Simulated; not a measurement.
The relaxed structure here is a generated cell of Mo: the first start was made by placing the elements on the sites of a structure type, and the end was not matched to a known phase here, so it may be hypothetical. Known forms of Mo include space group No. 229.

A relaxed structure of Mo. Space group Cmmm (No. 65). These are r2SCAN (plane waves to 500 eV, PAW, scalar-relativistic) values and carry that method's errors.

```xyz
1
Lattice="1.3139 -2.5183 0.0000 1.3139 2.5183 0.0000 0.0000 0.0000 2.5159" Properties=species:S:1:pos:R:3 pbc="T T T"
Mo     0.0000     0.0000     0.0000
```

```yaml
volume_per_atom: 16.65 Å³
band_gap: no gap (metallic)
Density of states at the Fermi level: about 0.76 states/eV/atom (0.05 eV Fermi–Dirac broadening, 20×20×18 k-mesh)
shortest_distances: Mo–Mo 2.52 Å
k-mesh: 20×20×18
```

No spin polarisation in the result.

The run could not lose the symmetry of its start: the end is stationary, and may be a saddle point rather than a minimum.

It was reached from a disturbed copy of a Pm-3m (No. 221) cell (simple cubic type), against which it lies -0.30 eV/atom.
